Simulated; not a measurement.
Given:

MgS:
```
CELL_PARAMETERS angstrom
      0.00000     2.61486     2.61486
      2.61486     0.00000     2.61486
      2.61486     2.61486     0.00000
ATOMIC_POSITIONS crystal
  Mg 0.00000 0.00000 0.00000
  S  0.50000 0.50000 0.50000
```

This is the PBE-relaxed structure.

Question: All from plane-wave PAW PBE, unless another level is named. Predict the Born charges (a third of the trace).

Answer: Mg +2.35, S -2.35 e.

Question: Predict the Bader charges.

Answer: Mg +1.67, S -1.67 e.

Space group Fm-3m (rock salt). Symmetry was held in the PBE relaxation; phonons on a q-mesh show no instability.

Potentials: the later of the program's two PAW sets.
